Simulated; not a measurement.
Problem. NaSnN in space group P6_3mc (No. 186; Sn on 2a, Na on 2b, N on 2b) is relaxed with the unnamed program at the r²SCAN level (PAW). What lattice parameters of the conventional cell result?

Solution. a = 3.331 Å, c = 10.881 Å.

Problem. Give the free coordinates with the occupied sites.

Solution. In one choice of origin and axes:

| atom | site | symmetry | x | y | z |
|---|---|---|---|---|---|
| Sn | 2a | 3m. | 0.0000 | 0.0000 | 0.0011 |
| Na | 2b | 3m. | 0.3333 | 0.6667 | 0.2444 |
| N | 2b | 3m. | 0.6667 | 0.3333 | 0.0991 |

Problem. Is it a metal or does it have a gap at this level?

Solution. A gap of 1.47 eV, indirect.

The measured cell (COD 7100128, doi:10.1039/b505208d; 220 K, pressure taken as ambient) has 17.44 Å³ per atom; the computed volume differs by 0.0 %, which includes thermal expansion and zero-point motion.

The workflow started from an entry of the Crystallography Open Database (COD, 220 K). Its standing as an ambient phase is unchecked. The cell was relaxed with r²SCAN under the symmetry of its start; its stability against distortions is not shown here. Scalar-relativistic: spin–orbit coupling is off unless named, which matters more the heavier the elements.

Potentials: the later of the program's two PAW sets.
